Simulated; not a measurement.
VBiO$_{4}$:
Space group I4₁/a, origin choice 1 (No. 88); a = b = 5.121 Å, c = 11.621 Å, α = β = γ = 90.00°

```json
[
 {"atom": "Bi", "site": "4a", "symmetry": "-4..", "x": "0.0000", "y": "0.0000", "z": "0.0000"},
 {"atom": "V", "site": "4b", "symmetry": "-4..", "x": "0.0000", "y": "0.0000", "z": "0.5000"},
 {"atom": "O", "site": "16f", "symmetry": "1", "x": "0.2510", "y": "0.3609", "z": "0.0787"}
]
```
(The calculation used a cell of 12 atoms; values per cell refer to that cell.)

This is the r²SCAN-relaxed structure.

Task: All from DFT-r²SCAN with PAW potentials, unless another level is named. Give the Bader charges.

Result: Bi +2.13, V +2.28, O -1.10 e.

Space group I4_1/a. Symmetry was held in the r²SCAN relaxation. The workflow began spin-polarised and lost its moments. No Hubbard U is applied. Scalar-relativistic: spin–orbit coupling is off unless named, which matters more the heavier the elements.

Potentials: the later of the program's two PAW sets.
